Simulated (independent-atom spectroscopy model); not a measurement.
## Ion backscattering of Hf₃B₂Ir₅

Material: Hf₃B₂Ir₅, density 17.238 g/cm³ (from a DFT-relaxed cell). Simulated ion backscattering from a thin film (Rutherford cross sections with L'Ecuyer screening, mean atomic weights, no energy loss or resonances); ideal resolution, and atoms about as light as the ion give no peak.

Conditions: 2 MeV ⁴He ions, scattering angle 170°.

```csv
energy (keV),assignment,relative intensity,kinematic factor,cross section (b/sr)
427,B,0.13,0.2136,0.0246
1830,Hf,52.5,0.9148,6.71
1841,Ir,100.0,0.9207,7.67
```
